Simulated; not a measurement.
Ta2O5:
```cif
data_O5Ta2
_chemical_formula_sum 'Ta2 O5'
_space_group_name_H-M_alt 'P 1'
_space_group_IT_number 1
_cell_length_a 3.66538
_cell_length_b 3.85670
_cell_length_c 6.45478
_cell_angle_alpha 90.000
_cell_angle_beta 90.000
_cell_angle_gamma 90.000
loop_
_space_group_symop_operation_xyz
  'x, y, z'
loop_
_atom_site_label
_atom_site_type_symbol
_atom_site_fract_x
_atom_site_fract_y
_atom_site_fract_z
_atom_site_occupancy
Ta1 Ta 0.50000 0.00000 0.50000 1
Ta2 Ta 0.00000 0.00000 0.00000 1
O1 O 0.50000 0.50000 0.50000 1
O2 O 0.00000 0.00000 0.67966 1
O3 O 0.00000 0.00000 0.32034 1
O4 O 0.00000 0.50000 0.00000 1
O5 O 0.50000 0.00000 0.00000 1
```

Relaxed with r²SCAN.

### Question
Give the optical modes at the zone centre with their infrared and Raman activity from DFPT, DFT-r²SCAN with PAW potentials.

### Answer
Transverse frequencies, without the LO–TO term; a row sums one degenerate level.

| ω (cm⁻¹) | degeneracy | IR ((D/Å)²/amu) | Raman (Å⁴/amu) | activity | symmetry |
|---|---|---|---|---|---|
| 386i | 1 | 16.55 | 0 | IR | B1u |
| 296i | 1 | 64.58 | 0 | IR | B3u |
| 269i | 1 | 39.01 | 0 | IR | B2u |
| 127i | 1 | 23.87 | 0 | IR | B1u |
| 41 | 1 | 17.89 | 0 | IR | B2u |
| 106 | 1 | 0.20 | 0 | IR | B1u |
| 113 | 1 | 3.11 | 0 | IR | B3u |
| 140 | 1 | 81.06 | 0 | IR | B2u |
| 213 | 1 | 13.09 | 0 | IR | B3u |
| 223 | 1 | 1.02 | 0 | IR | B1u |
| 288 | 1 | 0.00 | 150 | Raman | B2g |
| 314 | 1 | 0.00 | 9.4 | Raman | B3g |
| 318 | 1 | 5.58 | 0 | IR | B3u |
| 400 | 1 | 21.37 | 0 | IR | B1u |
| 445 | 1 | 17.64 | 0 | IR | B2u |
| 592 | 1 | 59.18 | 0 | IR | B2u |
| 787 | 1 | 0.00 | 200 | Raman | Ag |
| 878 | 1 | 64.68 | 0 | IR | B3u |

### Question
How high does the top mode go among those that the LO–TO term moves?

### Answer
1056 cm⁻¹ for q along x, 949 cm⁻¹ for q along y, 610 cm⁻¹ for q along z.

Space group Pmmm. The first step of the workflow began from a Materials Project structure, measured or hypothetical; the Crystallography Open Database copy checked does not list it. COD files the formula under space group No. 49. Whether it is the stable phase at ambient conditions was not checked. The cell was relaxed with r²SCAN under the symmetry of its start. At this level the phase is dynamically unstable (imaginary phonons). The run is not spin-polarised. Spin–orbit coupling is left out wherever it is not named.

Potentials: the earlier of the program's two PAW sets. The files were generated under PBE; for other functionals the program regenerates the frozen cores, and for LDA and PBEsol the local potential too.
